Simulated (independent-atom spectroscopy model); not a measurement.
Model calculation of the specular X-ray reflectivity by Parratt recursion with Névot-Croce roughness and Henke factors; no beam divergence or background; θ is the grazing angle of incidence, not 2θ. Photon energy 10000 eV (λ = 1.2398 Å).

Task: A film of Au lies on GaN (density 6.15 g/cm³, roughness 0.23 nm). What thickness, density and surface roughness give this curve?

```
θ (°)  log₁₀ R
  0.1    -0.02
 0.15    -0.03
  0.2    -0.04
 0.25    -0.05
  0.3    -0.14
 0.35    -0.23
  0.4    -0.35
 0.45    -0.50
  0.5    -0.71
 0.55    -0.97
  0.6    -1.31
 0.65    -1.73
  0.7    -2.29
 0.75    -2.85
  0.8    -2.69
 0.85    -2.42
  0.9    -2.29
 0.95    -2.26
    1    -2.30
 1.05    -2.39
  1.1    -2.55
 1.15    -2.77
  1.2    -3.07
 1.25    -3.49
  1.3    -3.97
 1.35    -3.95
  1.4    -3.62
 1.45    -3.40
  1.5    -3.29
 1.55    -3.25
  1.6    -3.27
 1.65    -3.35
  1.7    -3.49
 1.75    -3.69
  1.8    -3.97
 1.85    -4.37
  1.9    -4.83
 1.95    -4.79
    2    -4.43
 2.05    -4.20
```

Result: The curve was made with thickness 5.71 nm, density 17.51 g/cm³ and roughness 0.24 nm. In a fit the fringe spacing fixes the thickness, the fringe contrast, and the critical angle where the film's is the higher one, the density, and the decay at high angle the roughness. Three successive clear minima on this grid, from 0.75° to 1.9°, give λ/(2Δsin θ) ≈ 6.2 nm without a refraction correction.
